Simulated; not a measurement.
Input and command of a calculation (plane waves; scalar-relativistic PAW potentials unless the input names others):

```yaml
crystal:
  lattice:
    - [3.8315654051, 0.0, 0.0]
    - [0.0, 3.8315654051, 0.0]
    - [0.0, 0.0, 8.1317682741]
  atoms:
    - { symbol: Li, position: [0.0, 0.0, 0.0] }
    - { symbol: Li, position: [0.5, 0.5, 0.0] }
    - { symbol: Li, position: [0.5, 0.0, 0.6124354622] }
    - { symbol: Li, position: [0.0, 0.5, 0.3875645378] }
    - { symbol: Sb, position: [0.5, 0.0, 0.2560512434] }
    - { symbol: Sb, position: [0.0, 0.5, 0.7439487566] }
basis:
  ecutwfc: 420
kpoints:
  mp_grid: { grid: [10, 10, 6] }
hamiltonian:
  xc: pbe
scf:
  occupations: { method: gaussian, width: 0.1 }
output:
  forces: true
  eigenvalues: true
  stress: true
relax:
  adjacent_minimum: "off"
  f_tol: 0.02
  max_steps: 80
  cell: { stress_tol: 0.05 }
  max_displacement: 0.5
```

```bash
dft run input.yaml --threads 1 --pin off --max-ram 2560MiB --backend cpu --events-out ev --progress --plain --runs-dir out
```

Abridged log:
```
Basis set: ecut = 420 eV, 2347 PW (Γ), exchange–correlation on 54×54×120 points (8 copies of the dense FFT grid, shifted against one another)
Bands: 27, of which v1, the nominal top of the filled ones, is band 21 counted from 1 (20 counted from 0)
Symmetry: 16 space group operations
k-points: 84 of 600
SCF iter   1: F=—  HF=-13790.703013 eV  |F-HF|=—  |Δ(HF+E_count)|=         —  Δρ=1.30e-3  dr2=3.20e-3  ethr=1.77e-3  ⟨swp⟩=7.2  Hψ=10900  notcnv=0  defer=2
SCF iter   2: F=—  HF=-13790.701368 eV  |F-HF|=—  |Δ(HF+E_count)|=   1.64e-3  Δρ=8.93e-4  dr2=9.97e-4  ethr=7.62e-6  ⟨swp⟩=2.0  Hψ=4210  notcnv=0  defer=2
SCF iter   3: F=—  HF=-13790.701423 eV  |F-HF|=—  |Δ(HF+E_count)|=   5.53e-5  Δρ=3.30e-4  dr2=1.71e-4  ethr=2.37e-6  ⟨swp⟩=2.0  Hψ=3478  notcnv=0  defer=2
SCF iter   4: F=—  HF=-13790.701448 eV  |F-HF|=—  |Δ(HF+E_count)|=   2.47e-5  Δρ=1.23e-4  dr2=2.64e-5  ethr=4.08e-7  ⟨swp⟩=1.9  Hψ=2629  notcnv=0  defer=2
SCF iter   5: F=—  HF=-13790.701444 eV  |F-HF|=—  |Δ(HF+E_count)|=   3.84e-6  Δρ=4.07e-5  dr2=3.03e-6  ethr=6.28e-8  ⟨swp⟩=2.6  Hψ=3509  notcnv=0  defer=2
SCF iter   6: F=-13790.701444 eV  HF=-13790.701444 eV  |F-HF|=3.07e-8  |Δ(HF+E_count)|=   6.80e-7  Δρ=6.35e-6  dr2=6.08e-8  ethr=2.38e-10  ⟨swp⟩=8.8  Hψ=12126  notcnv=0
SCF 1 converged in 6 iterations: F = -13790.701444 eV  dr2 = 6.08e-8
relax step   1: F+E_penalty+E_count = -13790.70144354 eV  Δ(F+E_penalty+E_count) = +0.000e0 eV  max|allowed force component| = 6.601e-2 eV/Å  Δτ_max = 0.0000 Å  P = +0.246 GPa  Ω = 119.382 Å³  (6 SCF iters, dr2 threshold 1.00e-7 eV, accepted)
Crystal: 6 atoms, lattice volume = 120.917 Å³
Basis set: ecut = 420 eV, 2387 PW (Γ), exchange–correlation on 54×54×120 points (8 copies of the dense FFT grid, shifted against one another)
Initial density: handed on by an earlier stage of this run
Initial wavefunctions: those handed on with the density
SCF iter   1: F=—  HF=-13790.710761 eV  |F-HF|=—  |Δ(HF+E_count)|=         —  Δρ=2.27e-3  dr2=5.87e-3  ethr=1.37e-5  ⟨swp⟩=1.7  Hψ=13944  notcnv=0
SCF iter   2: F=—  HF=-13790.710130 eV  |F-HF|=—  |Δ(HF+E_count)|=   6.32e-4  Δρ=1.32e-3  dr2=3.10e-3  ethr=1.37e-5  ⟨swp⟩=1.0  Hψ=2268  notcnv=0
   ...
SCF iter   4: F=—  HF=-13790.718564 eV  |F-HF|=—  |Δ(HF+E_count)|=   3.04e-5  Δρ=6.59e-5  dr2=1.65e-5  ethr=2.62e-7  ⟨swp⟩=1.9  Hψ=2471  notcnv=0
SCF iter   5: F=-13790.718560 eV  HF=-13790.718560 eV  |F-HF|=5.49e-8  |Δ(HF+E_count)|=   3.71e-6  Δρ=1.07e-5  dr2=9.51e-8  ethr=1.43e-9  ⟨swp⟩=5.5  Hψ=12351  notcnv=0
SCF 3 converged in 5 iterations: F = -13790.718560 eV  dr2 = 9.51e-8
relax step   3: F+E_penalty+E_count = -13790.71856033 eV  Δ(F+E_penalty+E_count) = -8.996e-3 eV  max|allowed force component| = 1.157e-2 eV/Å  Δτ_max = 0.0310 Å  P = -0.011 GPa  Ω = 120.817 Å³  energy of the carried Pulay correction = -1.394e-4 eV  (5 SCF iters, dr2 threshold 6.00e-7 eV, accepted)
Basis set: ecut = 420 eV, 2403 PW (Γ), exchange–correlation on 54×54×108 points (8 copies of the dense FFT grid, shifted against one another)
Initial wavefunctions: pseudopotential atomic-orbital guess (no wavefunctions were taken with the density)
SCF iter   1: F=—  HF=-13790.718595 eV  |F-HF|=—  |Δ(HF+E_count)|=         —  Δρ=6.74e-5  dr2=2.37e-7  ethr=6.91e-7  ⟨swp⟩=3.0  Hψ=15797  notcnv=0
SCF iter   2: F=—  HF=-13790.718678 eV  |F-HF|=—  |Δ(HF+E_count)|=   8.36e-5  Δρ=3.44e-5  dr2=8.92e-8  ethr=5.63e-10  ⟨swp⟩=2.5  Hψ=4184  notcnv=0
SCF iter   3: F=—  HF=-13790.718694 eV  |F-HF|=—  |Δ(HF+E_count)|=   1.55e-5  Δρ=3.10e-6  dr2=9.27e-9  ethr=2.12e-10  ⟨swp⟩=2.0  Hψ=3858  notcnv=0
SCF iter   4: F=—  HF=-13790.718694 eV  |F-HF|=—  |Δ(HF+E_count)|=   6.49e-8  Δρ=8.25e-7  dr2=1.65e-9  ethr=2.21e-11  ⟨swp⟩=2.0  Hψ=2689  notcnv=0
SCF iter   5: F=—  HF=-13790.718694 eV  |F-HF|=—  |Δ(HF+E_count)|=   3.93e-9  Δρ=1.82e-7  dr2=1.86e-10  ethr=3.93e-12  ⟨swp⟩=1.9  Hψ=2523  notcnv=0
SCF iter   6: F=-13790.718694 eV  HF=-13790.718694 eV  |F-HF|=3.64e-12  |Δ(HF+E_count)|=  3.64e-12  Δρ=8.16e-8  dr2=2.58e-11  ethr=1.00e-12  ⟨swp⟩=4.9  Hψ=7244  notcnv=0
SCF 4 converged in 6 iterations: F = -13790.718694 eV  dr2 = 2.58e-11
SCF converged after 6 iterations
Free energy (F): -13790.718694 eV
Harris-Foulkes:  -13790.718694 eV  (|F-HF|=3.64e-12)
Internal energy: -13790.715069 eV  (E = F + TS)
E sigma→0 (E₀):  -13790.716881 eV
Entropy (-TS):   -0.003625 eV (-0.604 meV/atom)
Fermi energy:    5.548912 eV
--- Forces (eV/Å), atoms counted from 1 ---
  atom   1  Li     0.00000000     0.00000000     0.00000000
  atom   2  Li     0.00000000     0.00000000     0.00000000
  atom   3  Li     0.00000000     0.00000000    -0.00740562
  atom   4  Li     0.00000000     0.00000000     0.00740562
  atom   5  Sb     0.00000000     0.00000000     0.01156144
  atom   6  Sb     0.00000000     0.00000000    -0.01156144
--- Stress (GPa, compression-positive) ---
       -0.016157       0.000000       0.000000
        0.000000      -0.016157       0.000000
        0.000000       0.000000      -0.003946
  P = ⅓ Tr σ = -0.0121 GPa (-0.121 kbar)
--- Relaxed structure (3 steps of the walk, 3 accepted, 1 SCFs on fresh bases) ---
  F+E_penalty+E_count = -13790.71869371 eV   max|allowed force component| = 1.156e-2 eV/Å   (the final SCF, on the basis selected at the relaxed cell)
  cell:  # Å, volume = 120.8170 Å³
    - [3.89022473, 0.0, 0.0]
    - [0.0, 3.89022473, 0.0]
    - [0.0, 0.0, 7.98322858]
  atoms:
    - { symbol: Li, position: [0.0, 0.0, 0.0] }
    - { symbol: Li, position: [0.5, 0.5, 0.0] }
    - { symbol: Li, position: [0.5, 0.0, 0.61459113] }
    - { symbol: Li, position: [0.0, 0.5, 0.38540886] }
    - { symbol: Sb, position: [0.5, 0.0, 0.25564199] }
    - { symbol: Sb, position: [0.0, 0.5, 0.74435800] }
```

Apart from outputs and empty bands, the input differs from a reference run on usual settings in relax.f_tol: 0.01 → 0.02; relax.max_displacement: not typed → 0.5. The reference, at the same start, ended its own course with a relaxed volume of 20.13 Å³/atom, pressure -0.01 GPa, largest force 0.003 eV/Å, no gap on the mesh. This run converged in 22 SCF iterations over all its steps (reference: 26) with an energy at zero smearing 0.01 meV/atom above the reference's, a relaxed volume of 20.14 Å³/atom, pressure -0.01 GPa, largest force 0.012 eV/Å, no gap on the mesh.

It took 110 s on 1 thread of AMD EPYC 7R43 64-Core Processor (Zen 3), on a shared host, peak memory 0.57 GiB.